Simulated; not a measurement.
An input:

Input:
```yaml
crystal:
  lattice:
    - [3.7604355694, 0.0, 0.0]
    - [-1.8802177847, 3.2566327324, 0.0]
    - [0.0, 0.0, 12.4460580253]
  atoms:
    - { symbol: Ca, position: [0.0, 0.0, 0.0] }
    - { symbol: Ca, position: [0.0, 0.0, 0.5] }
    - { symbol: Ca, position: [0.3333333333, 0.6666666667, 0.25] }
    - { symbol: Ca, position: [0.6666666667, 0.3333333333, 0.75] }
kpoints:
  mp_grid: { grid: [13, 13, 4] }
  band_path:
    path:
      - [[0.0, 0.0, 0.0], [0.5, 0.0, 0.0], [0.3333333333, 0.3333333333, 0.0], [0.0, 0.0, 0.0], [0.0, 0.0, 0.5], [0.5, 0.0, 0.5], [0.3333333333, 0.3333333333, 0.5], [0.0, 0.0, 0.5]]  # Γ-M-K-Γ-A-L-H-A
      - [[0.5, 0.0, 0.5], [0.5, 0.0, 0.0]]  # L-M
      - [[0.3333333333, 0.3333333333, 0.5], [0.3333333333, 0.3333333333, 0.0]]  # H-K
    npoints: 12
basis: { xc_grid: 2 }
hamiltonian:
  xc: lda
  pseudopotentials: { kind: paw }
scf:
  n_extra_bands: 8
  convergence: { dr2_threshold: 0.0000000001 }
  occupations: { method: gaussian, width: 0.1 }
checkpoint: { write: metal.run }
output:
  forces: true
  stress: true
  eigenvalues: true
  cutoff_correction: 700 eV
  dos:
    e_range: [-15.0, 12.0]
    de: 0.05
    nscf_kmesh: { grid: [19, 19, 5] }
    projected: { site_lists: { cell: [Ca] } }
```

Q: How many symmetry operations and irreducible k-points will the run report?

A: 24 operations, 63 of 676 k-points.

Q: With a cutoff of 420 eV, how many plane waves at Γ?

A: 3017.

It took about 50 core-seconds (a rough figure) on shared server cores.

Space group P6_3/mmc (dhcp (α-La type)). The first step of the workflow began from a Materials Project structure, measured or hypothetical; the Crystallography Open Database files this formula in space group No. 194, but the cells were not matched. It is not the phase usual at ambient conditions (space group No. 225). Symmetry was held in the LDA relaxation; its stability against distortions is not shown here.

Potentials: the later of the program's two PAW sets.

The program is a plane-wave DFT code.
